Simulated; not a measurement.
**¹²⁷I nuclear quadrupole resonance in TlI2F**

Cell: an entry of the Crystallography Open Database (COD), relaxed with PBE at fixed cell and then changed (all 8 F of one site replaced by I, ions relaxed).

Space group Pnma (No. 62); a = 5.8250, b = 7.0240, c = 4.8510 Å.

```
site  Wyckoff  site symmetry       x       y       z
  Tl       4c            .m.  0.4743  0.2500  0.8858
   F       4c            .m.  0.6028  0.2500  0.4464
   I       8d              1  0.3135  0.0502  0.3391
```

One atom of each set is listed.

Level of theory: DFT, PBE, plane waves and PAW, scalar-relativistic, 420 eV cutoff, Γ-centred 4×3×5 k-points, Fermi–Dirac smearing 0.02 eV.

¹²⁷I: I = 5/2, Q = -688.2 mb (year-2017 value). Static lattice, zero field.

(1) At which frequencies do the ¹²⁷I NQR lines lie?

## Answers

(1) For I = 5/2 and η = 0 the lines are 3|C_Q|/20 and twice that; η pulls their ratio below 2.

```json
{"site": "I", "atoms": "8", "V_zz (10²¹ V/m²)": "24.9", "C_Q (MHz)": "-415", "η": "0.68", "line frequencies (MHz)": "87.8, 115.8"}
```

The structure holds I–I bonds (2.63 Å).

The substituted crystal keeps its parent's cell, where the PBE pressure is 182 GPa, so with PBE the cell would grow if it were relaxed. The run finds no gap above 0.1 eV (a metal, or nearly one), so the gradients can move by 10 % or more with the k-mesh. Without spin–orbit coupling the gradients at and beside I and Tl can be off by some per cent, at some sites by more.

The run behind this (16 atoms in its input) needed 7.8 min of wall time on one thread of Arm Neoverse V1, with a peak memory of 0.74 GiB. Command: `dft run input.yaml --threads 1 --pin off --max-ram 3072MiB --backend cpu --events-out ev --progress --plain --runs-dir out`. The host was shared with other jobs. The program was a development build.
